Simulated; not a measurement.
Cu (fcc (Cu type)), relaxed with r²SCAN (plane waves, PAW): a = 3.579 Å, b = 3.579 Å, c = 3.579 Å, α = 90.00°, β = 90.00°, γ = 90.00°.

- B₀ by P(V) fit (GPa): 163
- K_Hill (GPa): 163
- G_Hill (GPa): 57.7
- Θ_D (K): 371

The same phase is relaxed and computed with PBEsol in the same code. What are the cell and these values now?

a = b = c = 3.563 Å, α = β = γ = 90.00°.

- B₀ by P(V) fit (GPa): 168
- K_Hill (GPa): 168
- G_Hill (GPa): 60.3
- Θ_D (K): 379

All cells were relaxed under the symmetry of their starts (and spin orders); stability against distortions was not tested throughout. Rows with no word on spin ran without spin polarisation.

Potentials: the earlier of the program's two PAW sets. The files were generated under PBE; for other functionals the program regenerates the frozen cores, and for LDA and PBEsol the local potential too.

The program is a plane-wave DFT code.
